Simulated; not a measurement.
Space group P6₃/mmc (No. 194); a = 3.1276 Å, b = 3.1276 Å, c = 4.9793 Å, α = 90.00°, β = 90.00°, γ = 120.00°

```csv
atom,site,symmetry,x,y,z
Si,2c,-6m2,0.3333,0.6667,0.2500
C,2d,-6m2,0.6667,0.3333,0.2500
```

All Si atoms are moved by 0.15 Å along [110], the rest is kept.

### Question
What space group results, and how do the sites split?

### Answer
Orthorhombic, point group mm2 (order 4, from 24), Pearson symbol oS8. Sites in one of the equivalent settings:

Space group Ama2 (No. 40); a = 4.9793 Å, b = 5.4171 Å, c = 3.1276 Å, α = β = γ = 90.00°

```tsv
atom	site	symmetry	x	y	z
Si	4b	m..	0.2500	0.3333	0.0480
C	4b	m..	0.2500	0.1667	0.5000
```

Relaxed structure: r2SCAN+D4, not spin-polarised. These elements were put into this structure type; it need not be a real phase. By spglib and pymatgen, symprec 0.01 Å.
